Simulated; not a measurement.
**From formation energies to a reaction energy: Zn4S**

Theory: DFT PBE, scalar-relativistic, plane waves, PAW. Settings: cutoff 420 eV, Γ-centred meshes spaced at most about 0.3 Å⁻¹, and about 0.25 Å⁻¹ or finer for metals (2π included), Gaussian smearing. No spin polarisation.

Energies over the elements count from the elements' standard structures at the same level, with no fitted energy shifts.

All energies are static (0 K, no zero-point motion). The reference form of S is held partly by dispersion forces, which this level lacks.

A trial structure of Zn4S (reached from: random cell; relaxed: space group P4/mmm (No. 123), a = 5.363 Å, c = 3.393 Å) has a formation energy of 0.076 eV/atom. At its composition the lowest mixture among the elements and 2 reference phases computed alike (others may be missing) consists of these:

| phase | source | ΔE_f (eV/atom) |
| --- | --- | --- |
| Zn (solid) | element | -0.004 |
| ZnS (F-43m) | COD | -0.822 |

The lowest database cell of Zn (-0.004) lies slightly below the reference, hence the non-zero entry.

**Question.** Write the balanced decomposition and find its energy per atom, per formula unit and per mole of formula units.

**Answer.** Balancing Zn and S gives Zn4S → 3 Zn + ZnS. The left side holds 5 atoms, and the products take 3/5 (Zn) and 2/5 (ZnS) of them. The mixture therefore lies at 3/5 × (-0.004) + 2/5 × (-0.822) = -0.331 eV/atom. The reaction energy is -0.331 − (0.076) = -0.407 eV/atom. Times 5 atoms that is -2.035 eV per Zn4S, and times 96.485 it is -196 kJ per mole of Zn4S. Decomposition is downhill, so the trial structure is unstable against this mixture.
